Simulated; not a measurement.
Polymorphs of ZrAg, each relaxed with the unnamed program at the PBE level (PAW):

A: P4/nmm
a = b = 3.495 Å, c = 6.645 Å, α = β = γ = 90.00°

```
atom  site  symmetry       x       y       z
----  ----  --------  ------  ------  ------
Zr      2c       4mm  0.5000  0.0000  0.1431
Ag      2c       4mm  0.0000  0.5000  0.3854
```

B: Cmcm
a = 2.9134 Å, b = 11.6005 Å, c = 4.7783 Å, α = β = γ = 90.00°

```csv
atom,site,symmetry,x,y,z
Zr,4c,m2m,0.0000,0.3358,0.2500
Ag,4c,m2m,0.0000,0.0700,0.2500
```

C: rock salt (Fm-3m)
a = b = c = 5.6682 Å, α = β = γ = 90.00°

```csv
atom,site,symmetry,x,y,z
Ag,4a,m-3m,0.0000,0.0000,0.0000
Zr,4b,m-3m,0.5000,0.5000,0.5000
```

Task: Put the candidates in order of energy per atom at 0 K, lowest first, for PBE.

Result: A (+0 meV/atom), B (+121 meV/atom), C (+592 meV/atom)

Typed or built starts, not in the databases checked: B; C. Standing as an ambient phase not checked: A. All cells were relaxed under the symmetry of their starts (and spin orders); stability against distortions was not tested throughout. Rows with no word on spin ran without spin polarisation. Scalar-relativistic: spin–orbit coupling is off unless named, which matters more the heavier the elements.

Energies hold the estimated change up to a 700 eV cutoff; steps of a few meV lie near the error of the meshes.

Potentials: the later of the program's two PAW sets.
